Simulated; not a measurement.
An input:

Input:
```yaml
crystal:
  lattice:
    - [0.0, 2.7278367869, 5.743023362]
    - [1.7092386196, 0.0, 5.743023362]
    - [1.7092386196, 2.7278367869, 0.0]
  atoms:
    - { symbol: Hg, position: [0.868993404, 0.868993404, 0.131006596] }
    - { symbol: Hg, position: [0.131006596, 0.131006596, 0.868993404] }
kpoints:
  mp_grid: { grid: [14, 14, 14] }
  band_path:
    path:
      - [[0.0, 0.0, 0.0], [0.5, 0.0, 0.5], [1.0, 0.5, 0.5], [0.5, 0.5, 0.0], [0.0, 0.0, 0.0], [0.0, 0.37029856, 0.37029856]]  # Γ-Y-T-Z-Γ-Σ_0
      - [[1.0, 0.62970144, 0.62970144], [1.0, 0.5, 0.5]]  # U_0-T
      - [[0.5, 0.0, 0.5], [0.5, 0.1739902725, 0.6739902725]]  # Y-C_0
      - [[0.5, 0.8260097275, 0.3260097275], [0.5, 0.5, 0.0]]  # A_0-Z
      - [[0.0, 0.0, 0.0], [0.5, 0.5, 0.5]]  # Γ-L
    npoints: 12
hamiltonian:
  xc: r2scan
  pseudopotentials: { kind: paw }
scf:
  n_extra_bands: 8
  convergence: { dr2_threshold: 0.0000000001 }
  occupations: { method: gaussian, width: 0.1 }
checkpoint: { write: metal.run }
output:
  forces: true
  stress: true
  eigenvalues: true
  cutoff_correction: 700 eV
  dos:
    e_range: [-15.0, 12.0]
    de: 0.05
    nscf_kmesh: { grid: [22, 22, 22] }
    projected: { site_lists: { cell: [Hg] } }
```

### Question
How many symmetry operations and irreducible k-points will the run report?

### Answer
8 operations, 428 of 2744 k-points.

### Question
With a cutoff of 500 eV, how many plane waves at Γ?

### Answer
1331.

It took around 3 core-minutes (rough) on shared server cores.

Space group Fmmm. The first step of the workflow began from a Materials Project structure, measured or hypothetical; the Crystallography Open Database copy checked does not list it. It is not the usual solid phase (space group No. 166). The cell was relaxed with r²SCAN under the symmetry of its start; its stability against distortions is not shown here. The substance is a gas or liquid at ambient conditions. Spin–orbit coupling is left out wherever it is not named.

Potentials: the later of the program's two PAW sets.

The program is a plane-wave DFT code.
